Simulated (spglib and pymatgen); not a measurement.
Space group Fm-3m (No. 225); a = b = c = 5.705 Å, α = β = γ = 90.00°

| atom | site | symmetry | x | y | z |
|---|---|---|---|---|---|
| Ca | 4a | m-3m | 0.0000 | 0.0000 | 0.0000 |
| S | 4b | m-3m | 0.5000 | 0.5000 | 0.5000 |

Q: List all atoms of the conventional cell.

A: 8 atoms, in fractional coordinates:

```csv
atom,x,y,z
Ca,0.0000,0.0000,0.0000
Ca,0.0000,0.5000,0.5000
Ca,0.5000,0.0000,0.5000
Ca,0.5000,0.5000,0.0000
S,0.0000,0.0000,0.5000
S,0.0000,0.5000,0.0000
S,0.5000,0.0000,0.0000
S,0.5000,0.5000,0.5000
```

The structure is the DFT-relaxed one (GGA, GGA+U or r2SCAN) of Materials Project entry mp-1672. Analysis: spglib and pymatgen, 0.01 Å.
